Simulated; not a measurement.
## InRhC6N6: balancing the decomposition

Level of theory: DFT PBE, scalar-relativistic, plane waves, PAW. Settings: cutoff 420 eV, Γ-centred meshes spaced at most about 0.3 Å⁻¹, and about 0.25 Å⁻¹ or finer for metals (2π included), Gaussian smearing. No spin polarisation.

Energies over the elements count from the elements' standard structures at the same level (N₂ as a molecule), with no fitted energy shifts.

Temperature and zero-point effects are left out. The reference form of C is held partly by dispersion forces, which this level lacks.

A trial structure of InRhC6N6 (reached from: cyanide-bridged rock-salt net of two metals, 0 guest cations a cell; relaxed: space group Fm-3m (No. 225), a = 10.948 Å) has a formation energy of 0.472 eV/atom. At its composition the lowest mixture among the elements and 11 reference phases computed alike (others may be missing) consists of these:

| phase | source | ΔE_f (eV/atom) |
| --- | --- | --- |
| C (solid) | element | 0.000 |
| N2 (gas) | element | 0.000 |
| InRh (Pm-3m) | COD | -0.395 |

**Question.** Write the balanced decomposition and find its energy per atom, per formula unit and per mole of formula units.

**Answer.** Balancing In, Rh, C and N gives InRhC6N6 → 6 C + 3 N2 + InRh. The left side holds 14 atoms, and the products take 6/14 (C), 6/14 (N2) and 2/14 (InRh) of them. The mixture therefore lies at 6/14 × (0.000) + 6/14 × (0.000) + 2/14 × (-0.395) = -0.056 eV/atom. The reaction energy is -0.056 − (0.472) = -0.528 eV/atom. Times 14 atoms that is -7.392 eV per InRhC6N6, and times 96.485 it is -713 kJ per mole of InRhC6N6. Decomposition is downhill, so the trial structure is unstable against this mixture. Entropy of the gas would favour the products further at finite temperature.
